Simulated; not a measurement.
Fe3Ge2:
```
Fe3Ge2
1.0
    4.03360     0.00000     0.00000
   -2.01680     3.49320     0.00000
    0.00000     0.00000     4.97379
Fe Ge
3 2
Direct
  0.66667   0.33333   0.31775
  0.33333   0.66667   0.68225
  0.00000   0.00000   0.50000
  0.66667   0.33333   0.81359
  0.33333   0.66667   0.18641
```
The run started spin-polarised and ended ferromagnetic.

Relaxed with r²SCAN. Special points in fractions of this cell's reciprocal vectors: Γ (0.000, 0.000, 0.000); M (0.500, 0.000, 0.000); K (0.333, 0.333, 0.000); A (0.000, 0.000, 0.500); L (0.500, 0.000, 0.500); H (0.333, 0.333, 0.500).

Problem. List the band energies nearest the Fermi level at these points for plane-wave PAW r²SCAN.

Solution. In eV from the Fermi level; about four levels below and three above (degenerate sets whole), none deeper than 8.9 eV; points with the same levels are listed once.

| k | below | above |
|---|---|---|
| Γ ↑ | -2.17 -2.17 -1.71 -1.55 | 1.90 1.90 1.97 |
| M ↑ | -2.00 -1.88 -1.68 -0.69 | 0.36 0.89 4.09 |
| K ↑ | -1.85 -1.85 -0.80 -0.80 | 0.61 1.37 1.37 |
| A ↑ | -2.39 -2.39 -1.75 -1.75 | 0.69 2.20 2.20 |
| L ↑ | -1.91 -1.75 -1.22 -0.34 | 1.47 1.83 4.01 |
| H ↑ | -1.76 -1.02 -1.02 -0.76 | 5.53 5.53 7.65 7.65 |
| Γ ↓ | -1.94 -1.94 -0.38 -0.34 -0.34 | 0.59 0.94 0.94 |
| M ↓ | -1.39 -1.11 -0.33 -0.15 | 0.02 0.37 1.00 |
| K ↓ | -1.41 -1.41 -1.40 -0.62 -0.33 | 0.44 0.44 1.48 |
| A ↓ | -2.96 -2.96 -1.81 -1.81 -1.72 | 0.46 0.46 0.54 |
| L ↓ | -1.58 -0.83 -0.73 -0.47 | 1.06 1.14 1.29 |
| H ↓ | -1.35 -1.35 -1.06 -0.60 -0.51 | 0.91 0.91 1.47 1.47 |

Space group P-3m1. The first step of the workflow began from a Materials Project structure, measured or hypothetical; the Crystallography Open Database copy checked does not list it. Its standing as an ambient phase is unchecked. Symmetry was held in the r²SCAN relaxation; its stability against distortions is not shown here. Spin order of the final state: ferromagnetic, chosen from 5 collinear starts compared on coarse meshes (ties went to the first, and starts can fall back to one state), not a proven ground state; an antiferromagnetic order with the cell doubled along c is nearly degenerate with it. Other orbital occupations within this spin state were not tried. For itinerant 3d metals, meta-GGAs of the SCAN family and hybrids are commonly reported to give too large moments. Spin–orbit coupling is left out wherever it is not named.

Potentials: the later of the program's two PAW sets.
